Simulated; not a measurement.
## How far is this Sn₂Te₃Se from the hull?

Level of theory: DFT PBE, scalar-relativistic, plane waves, PAW. All cells share a 420 eV cutoff and Γ-centred k meshes spaced at most about 0.3 Å⁻¹ (about 0.25 or finer for metals, 2π included). No spin polarisation.

Energies over the elements count from the elements' standard structures at the same level, with no fitted energy shifts. The references include grey tin.

Temperature and zero-point effects are left out. No dispersion correction is applied, so the spacing and binding between layers, chains or molecules are poorly described (SnSe Pnma). These runs have no spin–orbit coupling, which can matter for Te. The reference forms of Se and Te are held partly by dispersion forces, which this level lacks.

The competitors are the elements and 10 reference phases of this chemical system (from databases or known types, among them Sn3Se, Sn3Te, Sn3Te2Se, SnSe, SnSe2, SnTe, SnTe3, Te3Se), relaxed at the same level; other known phases may be missing.

The candidate was reached from: random cell.

```cif
data_structure
_symmetry_space_group_name_H-M 'P 1'
_symmetry_Int_Tables_number 1
_cell_length_a 10.2104
_cell_length_b 10.2104
_cell_length_c 3.0076
_cell_angle_alpha 90.000
_cell_angle_beta 90.000
_cell_angle_gamma 120.000
_cell_volume 271.55
loop_
_atom_site_label
_atom_site_type_symbol
_atom_site_fract_x
_atom_site_fract_y
_atom_site_fract_z
_atom_site_occupancy
Sn1 Sn 0.33333 0.66667 0.50000 1
Sn2 Sn 0.66667 0.33333 0.50000 1
Te1 Te 0.50000 0.00000 0.50000 1
Te2 Te 0.00000 0.50000 0.50000 1
Te3 Te 0.50000 0.50000 0.50000 1
Se1 Se 0.00000 0.00000 0.50000 1
```

Problem. Where does it stand against these competitors?

Solution. Not stable. Its formation energy is 0.281 eV/atom. The lowest competing mixture at this composition is this:

| phase | space group | source | share of atoms | ΔE_f (eV/atom) |
| --- | --- | --- | --- | --- |
| Te | - | element | 0.3333 | 0.000 |
| SnSe | Pnma (No. 62) | COD | 0.3333 | -0.439 |
| SnTe | Fm-3m (No. 225) | Materials Project | 0.3333 | -0.288 |

The mixture lies at -0.242 eV/atom, and the candidate lies 0.52 eV/atom above it. The candidate matches no cell in the subsets of the Crystallography Open Database and the Materials Project at hand. The margin is far too high for a likely synthesis. It holds Te–Te chains (shortest 3.01 Å).
